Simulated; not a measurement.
GeI:
```
GeI
1.0
    4.30350     0.00000     0.00000
   -2.15175     3.72694     0.00000
    0.00000     0.00000    38.00000
Ge I
2 2
Cartesian
  0.00000   2.48463  18.65673
  2.15175   1.24231  19.34327
  0.00000   2.48463  16.09538
  2.15175   1.24231  21.90462
```
The layer is periodic in x and y and isolated along z.

Relaxed with PBE.

### Question
Decompose the optical modes at Γ and say which are infrared and Raman allowed.

### Answer
Point group -3m: 2A1g + A2u + 2Eg + Eu. Infrared: A2u, Eu. Raman: A1g, Eg.

### Question
Assign frequencies (DFPT, the unnamed program at the PBE level (PAW)).

### Answer
Eg 15, Eu 25, A1g 101, A2u 239, Eg 243, A1g 251 cm⁻¹.

Space group P-3m1 (capped honeycomb (chair)-type). The layer was typed in or built on a layer type; whether it exists free-standing was not checked. The cell was relaxed with PBE under the symmetry of its start; whether a distortion lowers the energy is not shown. As this level gives no gap, phonon frequencies hold no LO–TO term and depend on the k-mesh and smearing (Fermi–Dirac, 0.1 eV here). Scalar-relativistic: spin–orbit coupling is off unless named, which matters more the heavier the elements.

Potentials: the later of the program's two PAW sets.
